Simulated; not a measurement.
GaP:
```
GaP
1.0
    0.00000     2.71944     2.71944
    2.71944     0.00000     2.71944
    2.71944     2.71944     0.00000
Ga P
1 1
Direct
  0.00000   0.00000   0.00000
  0.75000   0.75000   0.75000
```

Relaxed with PBEsol. Special points in fractions of this cell's reciprocal vectors: Γ (0.000, 0.000, 0.000); X (0.500, 0.000, 0.500); U (0.625, 0.250, 0.625); K (0.375, 0.375, 0.750); L (0.500, 0.500, 0.500); W (0.500, 0.250, 0.750).

Problem. List the band energies nearest the valence-band maximum at these points for PBEsol in a plane-wave PAW code.

Solution. In eV from the valence-band maximum; about four levels below and three above (degenerate sets whole), none deeper than 8.9 eV; points with the same levels are listed once.

| k | below | above |
|---|---|---|
| Γ | 0.00 0.00 0.00 | 1.80 3.82 3.82 3.82 |
| X | -6.83 -2.73 -2.73 | 1.50 1.71 10.57 10.57 |
| U | -6.62 -4.03 -2.30 | 2.06 4.73 8.19 |
| L | -6.73 -1.14 -1.14 | 1.60 4.64 4.64 |
| W | -6.62 -3.66 -3.51 | 4.60 4.85 6.02 |

Space group F-43m (zinc blende). Symmetry was held in the PBEsol relaxation. Spin–orbit coupling is left out wherever it is not named.

Potentials: the earlier of the program's two PAW sets. The files were generated under PBE; for other functionals the program regenerates the frozen cores, and for LDA and PBEsol the local potential too.
